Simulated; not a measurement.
Input:

Starting cell, NbC (rock salt):

```yaml
crystal:
  lattice:
    - [0.00000, 2.24093, 2.24093]
    - [2.24093, 0.00000, 2.24093]
    - [2.24093, 2.24093, 0.00000]
  atoms:
    - { symbol: C, position: [0.00000, 0.00000, 0.00000] }
    - { symbol: Nb, position: [0.50000, 0.50000, 0.50000] }
```

A phonon eigenvector at Γ is frozen into this cell: atom i moves by Q times the vector below, so Q is the largest atomic displacement, in Å. The cell is held. It is one choice among 3 degenerate patterns.

| atom | x | y | z |
|---|---|---|---|
| C1 | 0.000 | 0.000 | 1.000 |
| Nb2 | 0.000 | 0.000 | -0.129 |

All values below come from r2SCAN (plane waves to 500 eV, PAW, scalar-relativistic). k mesh 18×18×18 (Γ-centred), Fermi-Dirac smearing 0.05 eV. The energy includes the smearing's −TS. With partly filled bands, energies and forces of such displacements shift with the k mesh and the smearing. NbC is run without spin polarisation. NbC was relaxed with its symmetry unable to fall. The zero of ΔE is the undisplaced structure.

The scan covers Q from -0.180 to 0.180 Å in 13 points.

Task: Which space group does the distorted structure have?

Result: I4mm (No. 107), lowered from Fm-3m.

Task: Is the energy the same for equal positive and negative displacements?

Result: Even: the same for both signs.

Task: What is the energy change at Q = 0.180 Å?

Result: 217 meV/cell.

Task: What harmonic wavenumber does the curvature at Q = 0 give?

Result: 508 cm⁻¹.

(A displaced cell: forces are minus the slopes of the energy, force constants its curvatures, and phonons follow from these.)
